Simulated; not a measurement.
A starting guess for Ca₃Zr₂S₇:

```
CELL_PARAMETERS angstrom
     12.13990    -3.38160     0.00000
     12.13990     3.38160     0.00000
      0.00000     0.00000     6.81400
ATOMIC_POSITIONS crystal
  Ca 0.74580 0.25420 0.03841
  Ca 0.25420 0.74580 0.53841
  Ca 0.44578 0.92918 0.46288
  Ca 0.55422 0.07082 0.96288
  Ca 0.07082 0.55422 0.46288
  Ca 0.92918 0.44578 0.96288
  Zr 0.84969 0.34935 0.49591
  Zr 0.15031 0.65065 0.99591
  Zr 0.65065 0.15031 0.49591
  Zr 0.34935 0.84969 0.99591
  S  0.84900 0.92724 0.21352
  S  0.15100 0.07276 0.71352
  S  0.07276 0.15100 0.21352
  S  0.92724 0.84900 0.71352
  S  0.37714 0.45426 0.29161
  S  0.62286 0.54574 0.79161
  S  0.54574 0.62286 0.29161
  S  0.45426 0.37714 0.79161
  S  0.11543 0.48941 0.01991
  S  0.88457 0.51059 0.51991
  S  0.51059 0.88457 0.01991
  S  0.48941 0.11543 0.51991
  S  0.17890 0.82110 0.98552
  S  0.82110 0.17890 0.48552
```

Question: What pressure and largest force component does PBE in a plane-wave PAW code find here?

Answer: 4.6 GPa and 1.89 eV/Å.

Question: Cell and atoms are relaxed under the start's symmetry. What changes?

Answer: The volume grows by 0.5 % and the energy changes by -130 meV/atom; space group Cmc2_1. Structure at the end of this first relaxation, on a coarse k-mesh:
```
CELL_PARAMETERS angstrom
     11.76704    -3.34022     0.00000
     11.76704     3.34022     0.00000
      0.00000     0.00000     7.14958
ATOMIC_POSITIONS crystal
  Ca 0.72925 0.27075 0.09628
  Ca 0.27075 0.72925 0.59628
  Ca 0.43919 0.93627 0.41449
  Ca 0.56081 0.06373 0.91449
  Ca 0.06373 0.56081 0.41449
  Ca 0.93627 0.43919 0.91449
  Zr 0.84876 0.35841 0.49442
  Zr 0.15124 0.64159 0.99442
  Zr 0.64159 0.15124 0.49442
  Zr 0.35841 0.84876 0.99442
  S  0.81448 0.93537 0.19818
  S  0.18552 0.06463 0.69818
  S  0.06463 0.18552 0.19818
  S  0.93537 0.81448 0.69818
  S  0.35716 0.49095 0.31394
  S  0.64284 0.50905 0.81394
  S  0.50905 0.64284 0.31394
  S  0.49095 0.35716 0.81394
  S  0.15576 0.43478 0.04048
  S  0.84424 0.56522 0.54048
  S  0.56522 0.84424 0.04048
  S  0.43478 0.15576 0.54048
  S  0.13203 0.86797 0.97229
  S  0.86797 0.13203 0.47229
```

The start of the workflow was typed in or built on a structure type; neither database checked (COD, Materials Project) lists it. Whether it is the stable phase at ambient conditions was not checked. The cell was relaxed with PBE under the symmetry of its start; its stability against distortions is not shown here. No spin polarisation was allowed.

Potentials: the later of the program's two PAW sets.
